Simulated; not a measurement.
Sr₃Zr₂O₇ (space group I4/mmm)

```
CELL_PARAMETERS angstrom
     -2.06103     2.06103    10.40515
      2.06103    -2.06103    10.40515
      2.06103     2.06103   -10.40515
ATOMIC_POSITIONS crystal
  Sr 0.50000 0.50000 0.00000
  Sr 0.68609 0.68609 0.00000
  Sr 0.31391 0.31391 0.00000
  Zr 0.89964 0.89964 0.00000
  Zr 0.10036 0.10036 0.00000
  O  0.40164 0.90164 0.50000
  O  0.59836 0.09836 0.50000
  O  0.90164 0.40164 0.50000
  O  0.09836 0.59836 0.50000
  O  0.80015 0.80015 0.00000
  O  0.19985 0.19985 0.00000
  O  0.00000 0.00000 0.00000
```

The slice is a (001) plane (indices of the conventional cell) through the point (0.902, 0.402, 0.500) (fractional), spanned by u = [101] and v = [011] in vectors of this cell: u (4.12 Å) and v (4.12 Å, at 90° to u). It covers one period; positions are fractions (u, v).

Level of theory: PBEsol (plane waves to 420 eV, PAW, scalar-relativistic). k mesh 9×9×9. Near the nuclei the fields are pseudised (PAW); where an atom keeps semicore shells as valence, they peak there. Sr3Zr2O7 is run without spin polarisation. Sr3Zr2O7 was relaxed with its symmetry unable to fall. This structure of Sr3Zr2O7 comes from the Materials Project and wasn't matched to a measured cell, so whether it has been observed is unchecked.

Q: Around which element is the density of the lowest conduction band (whole band as if filled, smooth part) largest on this plane?

A: Zr. Mean over a disc round each atom, of radius 0.45 times the shortest bond: Zr 0.016, O 0.003 e/Å³.

Q: Around which element is the density of the highest valence band (whole band, smooth part) largest on this plane?

A: O. Mean over a disc round each atom, of radius 0.45 times the shortest bond: O 0.003, Zr 0.001 e/Å³.

Q: What is the valence density on the shortest Zr–O line in this plane (2.06 Å), at its minimum between the atoms?

A: 0.71 e/Å³.

Q: Predict the map of the electrostatic potential energy of an electron, from the cell's mean on the slice.

A: 
```tsv
v \ u	0.00	0.09	0.19	0.28	0.38	0.47	0.56	0.66	0.75	0.84	0.94
0.88	x	x	8.3	9.8	9.4	9.1	9.1	9.6	9.7	x	x
0.75	<1.0	<1.0	4.0	7.9	9.7	9.8	9.9	9.3	6.9	2.2	<1.0
0.62	x	x	<1.0	3.5	x	x	x	x	<1.0	x	x
0.50	x	x	x	<1.0	x	x	x	x	<1.0	x	x
0.38	x	x	<1.0	3.5	x	x	x	x	<1.0	x	x
0.25	<1.0	<1.0	4.0	7.9	9.7	9.8	9.9	9.3	6.9	2.2	<1.0
0.12	x	x	8.3	9.8	9.4	9.1	9.1	9.6	9.7	x	x
0.00	x	x	x	10.0	9.0	8.3	8.4	9.4	9.8	x	x
```

Values: electrostatic potential energy of an electron, from the cell's mean, in eV. Points within 0.9 Å of a nucleus are blanked (x), as the pseudised field means little there. Values under 1 eV are set to 1. The zero, the cell's mean, hangs on the PAW cores.
